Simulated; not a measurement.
CaAlF₅:
```cif
data_Al4Ca4F20
_chemical_formula_sum 'Ca4 Al4 F20'
_space_group_name_H-M_alt 'C2/c'
_space_group_IT_number 15
_space_group_name_Hall '-C 2yc'
_cell_length_a 8.72165
_cell_length_b 6.31002
_cell_length_c 7.32514
_cell_angle_alpha 90.000
_cell_angle_beta 114.946
_cell_angle_gamma 90.000
loop_
_atom_site_label
_atom_site_type_symbol
_atom_site_symmetry_multiplicity
_atom_site_Wyckoff_symbol
_atom_site_fract_x
_atom_site_fract_y
_atom_site_fract_z
_atom_site_occupancy
Ca1 Ca 4 e 0.00000 0.54475 0.25000 1
Al1 Al 4 a 0.00000 0.00000 0.00000 1
F1 F 4 e 0.00000 0.05968 0.75000 1
F2 F 8 f 0.01233 0.28368 0.47261 1
F3 F 8 f 0.22192 0.01874 0.11384 1
```
(The calculation used a cell of 14 atoms; values per cell refer to that cell.)

Relaxed at zero pressure with the unnamed program at the r²SCAN level (PAW).

The volume is lowered by 6 % and shape and atoms relax at that volume. What pressure results, and how do the axes share the change?

5.1 GPa; a -2.0 %, b -2.5 %, c -1.8 %; the energy rises by 13 meV/atom.

The gap sampled on the k-mesh is 8.21 eV before. And after?

8.54 eV.

Give the new structure.


Space group C2/c (No. 15); a = 8.5480 Å, b = 6.1495 Å, c = 7.1903 Å, α = γ = 90.00°, β = 114.63°; the origin is shifted by c/2 from that of the starting structure, so coordinates compare only after adding 1/2 to z

```csv
atom,site,symmetry,x,y,z
Ca,4e,2,0.0000,0.4525,0.2500
Al,4a,-1,0.0000,0.0000,0.0000
F,4e,2,0.0000,0.0626,0.2500
F,8f,1,0.4664,0.2149,0.0207
F,8f,1,0.2214,0.0464,0.6175
```

The phase is kept; no other phase was compared at this pressure.

The workflow started from an entry of the Crystallography Open Database (COD), which files this formula under 2 space groups. Whether it is the stable phase at ambient conditions was not checked. Symmetry was held in the r²SCAN relaxation; its stability against distortions is not shown here.

Potentials: the later of the program's two PAW sets.
